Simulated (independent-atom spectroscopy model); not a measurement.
Model calculation of the angle-resolved photoelectron peak ratio of a uniform film on a substrate, with effective attenuation lengths from TPP-2M inelastic mean free paths (nominal band gaps) corrected for elastic scattering by the single-scattering albedo, Dirac-Hartree-Slater cross sections, magic-angle geometry in the dipole approximation. Angles are from the surface normal. Film B₄C (2.44 g/cm³) on MgO (3.58 g/cm³), photon energy 1486.7 eV, peaks B 1s (film) and Mg 1s (substrate).

Attenuation lengths: 2.93 nm for the film peak in the film, 0.614 nm for the substrate peak in the film and 0.545 nm in the substrate.

Question: The model is R = R∞·[1 − exp(−d/(L_f cos θ))]/exp(−d/(L_s cos θ)), with L_f and L_s the lengths of the film and substrate peaks in the film, and R∞ = 0.4509 the ratio of the two bulk signals. How thick is the film?

```tsv
emission angle (°)	film/substrate ratio
0	0.222
10	0.228
20	0.249
30	0.293
40	0.378
45	0.451
50	0.562
55	0.743
```

Answer: d = 0.60 nm. At normal emission 1 − exp(−d/L_f) = 0.185 and exp(−d/L_s) = 0.376, which gives R ≈ 0.222.
